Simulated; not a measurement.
Input:

Input:
```yaml
crystal:
  lattice:
    - [0.0, 2.7939258044, -2.7990927748]
    - [0.0, 2.7939258044, 2.7990927748]
    - [3.9232289064, 0.0, 0.0]
  atoms:
    - { symbol: Ba, position: [0.9983096753, 0.0016903247, 0.0] }
    - { symbol: Ti, position: [0.4880902922, 0.5119097078, 0.5] }
    - { symbol: O, position: [0.5089481758, 0.9853342092, 0.5] }
    - { symbol: O, position: [0.0146657908, 0.4910518242, 0.5] }
    - { symbol: O, position: [0.510096066, 0.489903934, 0.0] }
kpoints:
  mp_grid: { grid: [7, 7, 7] }
  band_path:
    path:
      - [[0.0, 0.0, 0.0], [-0.5, 0.5, 0.0], [-0.4990778795, 0.5009221205, 0.0]]  # Γ-Y-C_0
      - [[0.4990778795, 0.4990778795, 0.0], [0.0, 0.0, 0.0], [0.0, 0.0, 0.5], [0.4990778795, 0.4990778795, 0.5]]  # Σ_0-Γ-Z-A_0
      - [[-0.4990778795, 0.5009221205, 0.5], [-0.5, 0.5, 0.5], [-0.5, 0.5, 0.0]]  # E_0-T-Y
      - [[0.0, 0.0, 0.0], [0.0, 0.5, 0.0], [0.0, 0.5, 0.5], [0.0, 0.0, 0.5], [-0.5, 0.5, 0.5]]  # Γ-S-R-Z-T
      - [VBM, CBM]
    npoints: 10
basis: { xc_grid: 2 }
hamiltonian:
  xc: lda
  pseudopotentials: { kind: paw }
scf:
  n_extra_bands: 10
  convergence: { dr2_threshold: 0.0000000001 }
  occupations: { method: fixed }
checkpoint: { write: static.run }
output:
  forces: true
  stress: true
  eigenvalues: true
  cutoff_correction: 700 eV
  dos:
    e_range: [-15.0, 12.0]
    de: 0.05
    nscf_kmesh: { grid: [11, 11, 11] }
    projected: { site_lists: { cell: [Ba, O, Ti] } }
```

Output (shortened):

```
Pseudopotential: Ba, paw, valence charge 10
Pseudopotential: Ti, paw, valence charge 12
Pseudopotential: O, paw, valence charge 6
Functional definition: SPW92
Crystal: 5 atoms, lattice volume = 61.363 Å³
Basis set: ecut = 420 eV, 1213 PW (Γ), exchange–correlation on 54×54×54 points (8 copies of the dense FFT grid, shifted against one another)
Bands: 30, of which v1, the nominal top of the filled ones, is band 20 counted from 1 (19 counted from 0)
Symmetry: 4 space group operations
Space group: Amm2 (ITA 38), of the structure as read, at distance tolerance 3.9e-5 Å
k-points: 64 of 343 (time reversal used)
SCF iter   1: F=—  HF=-9904.546838 eV  |F-HF|=—  |Δ(HF+E_count)|=         —  Δρ=1.88e-2  dr2=2.07e-1  ethr=1.77e-3  ⟨swp⟩=4.9  Hψ=7826  notcnv=0  defer=457
preconditioner: auto → Resta (q_TF=auto, 2.540 Å⁻¹)
SCF iter   2: F=—  HF=-9904.516265 eV  |F-HF|=—  |Δ(HF+E_count)|=   3.06e-2  Δρ=1.09e-2  dr2=6.13e-2  ethr=5.17e-4  ⟨swp⟩=2.1  Hψ=3191  notcnv=0  defer=460
SCF iter   3: F=—  HF=-9904.504663 eV  |F-HF|=—  |Δ(HF+E_count)|=   1.16e-2  Δρ=2.83e-3  dr2=3.12e-3  ethr=1.53e-4  ⟨swp⟩=3.0  Hψ=2582  notcnv=0  defer=490
SCF iter   4: F=—  HF=-9904.503901 eV  |F-HF|=—  |Δ(HF+E_count)|=   7.61e-4  Δρ=7.44e-4  dr2=2.12e-4  ethr=7.81e-6  ⟨swp⟩=2.7  Hψ=3097  notcnv=0  defer=510
SCF iter   5: F=—  HF=-9904.503869 eV  |F-HF|=—  |Δ(HF+E_count)|=   3.17e-5  Δρ=2.12e-4  dr2=2.54e-5  ethr=5.30e-7  ⟨swp⟩=2.3  Hψ=2596  notcnv=0  defer=502
SCF iter   6: F=—  HF=-9904.503862 eV  |F-HF|=—  |Δ(HF+E_count)|=   7.66e-6  Δρ=7.12e-5  dr2=2.90e-6  ethr=6.35e-8  ⟨swp⟩=2.0  Hψ=2524  notcnv=0  defer=398
SCF iter   7: F=—  HF=-9904.503864 eV  |F-HF|=—  |Δ(HF+E_count)|=   2.49e-6  Δρ=4.97e-5  dr2=1.63e-6  ethr=7.25e-9  ⟨swp⟩=2.1  Hψ=2959  notcnv=0  defer=372
SCF iter   8: F=—  HF=-9904.503864 eV  |F-HF|=—  |Δ(HF+E_count)|=   2.98e-7  Δρ=1.73e-5  dr2=1.86e-7  ethr=4.08e-9  ⟨swp⟩=1.6  Hψ=1697  notcnv=0  defer=370
SCF iter  10: F=-9904.503864 eV  HF=-9904.503864 eV  |F-HF|=8.19e-11  |Δ(HF+E_count)|=  6.37e-10  Δρ=4.25e-7  dr2=9.35e-11  ethr=1.00e-12  ⟨swp⟩=12.2  Hψ=15020  notcnv=0
SCF 1 converged in 10 iterations: F = -9904.503864 eV  dr2 = 9.35e-11
NSCF: frozen V_eff on 52 k-points
NSCF: frozen V_eff on 52 k-points
NSCF: frozen V_eff on 52 k-points
NSCF: frozen V_eff on 52 k-points
NSCF: frozen V_eff on 52 k-points
NSCF: frozen V_eff on 39 k-points
NSCF: frozen V_eff on 10 k-points
NSCF: frozen V_eff on 10 k-points
NSCF: frozen V_eff on 10 k-points
NSCF: frozen V_eff on 10 k-points
NSCF: frozen V_eff on 5 k-points
NSCF: frozen V_eff on 125 k-points
NSCF: frozen V_eff on 216 k-points
SCF converged after 10 iterations
Free energy (F): -9904.503864 eV
Harris-Foulkes:  -9904.503864 eV  (|F-HF|=8.19e-11)
Internal energy: -9904.503864 eV  (E = F + TS)
E sigma→0 (E₀):  -9904.503864 eV
Estimated correction to a cutoff of 700 eV: -0.027130 eV
Fermi energy:    10.472682 eV
--- Per-component energies (eV) ---
  E_band       = -123.556166
  E_kinetic    = 970.642865
  E_local      = -2054.676213  (includes V_loc(G=0)·N_el)
  E_nonlocal   = 216.585247
  E_hartree    = 802.394847
  E_xc         = -486.508925
  E_vxc        = -544.277702  (∫ρ·V_xc dr)
  E_paw        = -6495.545023  (= ΣΔE_a)
  E_vpaw       = -316.627269  (= ΣTr[D̂ρ^β])
  E_aug_tail   = 0.007465  (compensation charges beyond the density's cutoff)
  E_ewald      = -2858.303357
  E_core_change = 0.899230  (= ΣΔE_core)
  E_smearing   =  0.000000  (= −TS)
  E_closure    = 0.000000  (closes the sum)
  Σ components = -9904.503864   (vs F -9904.503864, Δ=0.00e0)
  [band-id]    e_kinetic+e_local+e_nonlocal+2·e_hartree+e_vxc+e_vpaw+e_augmentation_tail = -123.555913   (vs E_band -123.556166, Δ=2.53e-4)
--- Forces (eV/Å), atoms counted from 1 ---
  atom   1  Ba     0.00000000     0.00000000     0.00069456
  atom   2  Ti     0.00000000     0.00000000    -0.00116137
  atom   3  O      0.00000000     0.00066082     0.00055300
  atom   4  O      0.00000000    -0.00066082     0.00055300
  atom   5  O      0.00000000     0.00000000    -0.00064013
  max |Σ_I F_I| component: 9.54e-7 eV/Å
--- Stress (GPa, compression-positive) ---
        0.000512       0.000000       0.000000
        0.000000      -0.002147       0.000000
        0.000000       0.000000      -0.010948
  P = ⅓ Tr σ = -0.0042 GPa (-0.042 kbar)
--- Band table (eV; the first three rows and the last of 64) ---
  k-point 0: bands = ["-45.0416", "-21.6480", "-21.6402", "-21.6168", "-13.9268", "-6.0786", "-5.4070", "-5.3816", "0.8914", "0.8921", "0.9120", "8.3286", "8.3313", "8.3466", "9.2017", "9.2216", "9.3311", "10.2846", "10.2921", "10.3674", "12.5886", "12.7226", …
  k-point 1: bands = ["-45.0413", "-21.6474", "-21.6396", "-21.6302", "-13.8971", "-6.1055", "-5.3989", "-5.3542", "0.9297", "0.9314", "1.0123", "7.9701", "8.2572", "8.2711", "8.9700", "8.9887", "9.1959", "9.8026", "10.2098", "10.2591", "12.7873", "12.9931", …
  k-point 2: bands = ["-45.0408", "-21.6603", "-21.6461", "-21.6382", "-13.8288", "-6.2484", "-5.3805", "-5.1904", "1.0190", "1.0236", "1.2339", "7.1711", "8.0039", "8.0288", "8.6294", "8.6793", "8.8950", "9.1765", "9.8894", "9.9345", "12.8490", "13.7073", …
  k-point 63: bands = ["-45.0382", "-21.7013", "-21.6934", "-21.6759", "-13.6030", "-5.2207", "-5.1319", "-5.0923", "0.0950", "0.1218", "0.2531", "6.1349", "6.7313", "6.7378", "8.0174", "8.1964", "8.2317", "10.3363", "10.4039", "10.4727", "14.9848", …
```

Cost: around 100 core-seconds (rough) on shared cores.

This is a known low-temperature phase of the composition, computed here at zero pressure and temperature. The LDA relaxation kept the symmetry of its start. At this level the phase is dynamically unstable (imaginary phonons). No spin polarisation was allowed. Spin–orbit coupling is left out wherever it is not named.

Potentials: the later of the program's two PAW sets.

The program is a plane-wave DFT code.
